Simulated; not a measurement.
Crystals of one structure type (rock salt), relaxed and computed with DFT-PBE with PAW potentials.

```csv
crystal,a (Å),ΔH_f (eV/atom),B₀ by P(V) fit (GPa)
TaAl,5.284,0.50,122
ZrTa,5.660,1.15,95.5
TaRu,5.206,0.34,200
TaTe,5.699,0.81,105
```

Typed or built starts, not in the databases checked: TaAl, rock salt; ZrTa, rock salt; TaRu, rock salt; TaTe, rock salt. All cells were relaxed under the symmetry of their starts (and spin orders); stability against distortions was not tested throughout. Rows with no word on spin ran without spin polarisation. Spin–orbit coupling is left out wherever it is not named.

Potentials: the earlier of the program's two PAW sets.

Formation energies count from the lowest solids of the elements computed at the same level, not from gases.
